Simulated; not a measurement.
Deforming RaF₂

```
Ra F
1.0
     0.00000    3.18400    3.18400
     3.18400    0.00000    3.18400
     3.18400    3.18400    0.00000
Ra F
1 2
Direct
  0.00000 0.00000 0.00000
  0.25000 0.25000 0.25000
  0.75000 0.75000 0.75000
```

Atom numbers follow the list: Ra1, F2, F3.

The cell is COD entry 1010655, as deposited and not checked against the literature; nothing was relaxed. It is an old determination, and later ones may differ.

No spin–orbit coupling, which matters for the heavy atoms here.

The calculation used DFT, PBE, all-electron PAW with datasets made for the crystal, scalar-relativistic.

Numerical set-up: a Γ-centred 8×8×8 k mesh, Fermi–Dirac smearing of 0.03 eV, cutoff 240 eV (chosen by the program for this cell), no spin polarisation.

The unchanged cell is at 1.82 GPa, so energy changes include a term −P ΔV where the volume moves.

x, y and z are the Cartesian axes of the cell as listed; fractional coordinates follow a strain, and an engineering shear is twice the off-diagonal strain component.

Vzz stands for the principal value of largest size of the field-gradient tensor, whatever its axis.

Spin–orbit coupling is left out, which moves gradients at and beside heavy atoms by some per cent and at worst by a factor of two.

(1) One change gave: energy change -3 meV/atom; stress change (xx, yy, zz, yz, xz, xy) -1.24, -1.24, -0.82, 0.00, 0.00, 0.00 GPa, compression positive; Vzz in 10²¹ V/m²: Ra1 0 → 1.48 (η = 0.00), F2 0 → -0.11 (η = 0.00); gap on the k mesh 6.07 → 5.99 eV. Which change was it?
A. x and y strained by +1 %, z held
B. atom 1 (Ra) moved by (0.0000, 0.0000, 0.0500) Å
C. z strained by +1.5 % at fixed volume

Results:

(1) A. For z strained by +1.5 % at fixed volume: energy change under 1 meV/atom; stress change (xx, yy, zz, yz, xz, xy) 0.30, 0.30, -0.63, 0.00, 0.00, 0.00 GPa, compression positive; Vzz in 10²¹ V/m²: Ra1 0 → -3.51 (η = 0.00), F2 0 → 0.24 (η = 0.00); gap on the k mesh 6.07 → 6.06 eV. For atom 1 (Ra) moved by (0.0000, 0.0000, 0.0500) Å: energy change +1 meV/atom; stress change (xx, yy, zz, yz, xz, xy) 0.06, 0.06, 0.03, 0.00, 0.00, 0.00 GPa, compression positive; change of the force on Ra1 (0.000, 0.000, -0.168) eV/Å; Vzz in 10²¹ V/m²: Ra1 0 → 0.27 (η = 0.00), F2 0 → 0.02 (η = 0.98); gap on the k mesh 6.07 → 6.07 eV.

Timing: 4 timed runs behind this (inputs of 3 atoms) took 12 to 19 s of wall time each, on one thread of Arm Neoverse V1 (where recorded). Launch command of the longest: `dft run input.yaml --threads 1 --pin off --max-ram 4096MiB --backend cpu --events-out ev --progress --plain --runs-dir out`. Some hosts were shared with other jobs. The program was a development build.
